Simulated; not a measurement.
Polymorphs of CrGe3

Computed with DFT PBE, scalar-relativistic, plane waves, PAW. Settings: cutoff 420 eV, Γ-centred meshes spaced at most about 0.3 Å⁻¹, and about 0.25 Å⁻¹ or finer for metals (2π included), Gaussian smearing. Spin is collinear.

The zero of energy is the elements' standard structures at the same level; no fitted shifts are applied.

Temperature and zero-point effects are left out. Larger cells and other orderings weren't all tried, so the list isn't exhaustive. For metals, differences of a few meV/atom aren't resolved. The magnetic state reached may not be the lowest.

Invented guesses were relaxed alike, and ends that match in structure, energy and magnetic state were merged. ΔE counts from the first row. Coordination counts Ge atoms around Cr (those within 1.25 times the shortest such distance or 1.15 times the sum of covalent radii, 1.27 where that leaves under three). The ends were matched against large subsets of the Crystallography Open Database and the Materials Project, so a missing match doesn't prove that a structure is unreported.

```csv
#,reached from,type and space group,atoms,Å³/atom,coordination,ΔE (meV/atom),gap on mesh (eV),moments,in databases
1,EuBi3 type (Pm-3m),"Cu3Au (L1_2), Pm-3m (No. 221)",4,17.5,Cr 12,0,0.00,"parallel, 3.5 μB",no match
2,random cell,P6/mmm (No. 191),4,18.0,Cr 6,118,0.00,"parallel, 2.9 μB",no match
3,AgTe3 type (Im-3m),Im-3m (No. 229),4,18.8,Cr 6,127,0.00,"parallel, 3.0 μB",no match
```

The lowest: Space group Pm-3m (No. 221), cubic, a = 4.121 Å. Around Cr lie 12 Ge at 2.91 Å; Ge is surrounded by 4 Cr at 2.91 Å and 8 Ge at 2.91 Å. Its energy over the elements is +0.33 eV/atom. It can't be a ground state, since the elements alone are lower. An observed structure of this formula, if there is one, may be missing.

Space group Pm-3m (No. 221). a = 4.121 Å, b = 4.121 Å, c = 4.121 Å, α = 90.00°, β = 90.00°, γ = 90.00°
| atom | site | symmetry | x | y | z |
| --- | --- | --- | --- | --- | --- |
| Cr | 1a | m-3m | 0.0000 | 0.0000 | 0.0000 |
| Ge | 3c | 4/mm.m | 0.0000 | 0.5000 | 0.5000 |

The second: Space group P6/mmm (No. 191), hexagonal, a = 5.458 Å, c = 2.784 Å. Cr is surrounded by 6 Ge at 2.73 Å and 2 Cr at 2.78 Å; around Ge lie 6 Ge at 2.73–2.78 Å and 2 Cr at 2.73 Å. Counting Ge atoms around Cr, the first has Cr 12 and the second has Cr 6. Cells relaxed within their symmetry can be saddle points. Some candidate types were left out of the draw beforehand, so a known form may be missing.
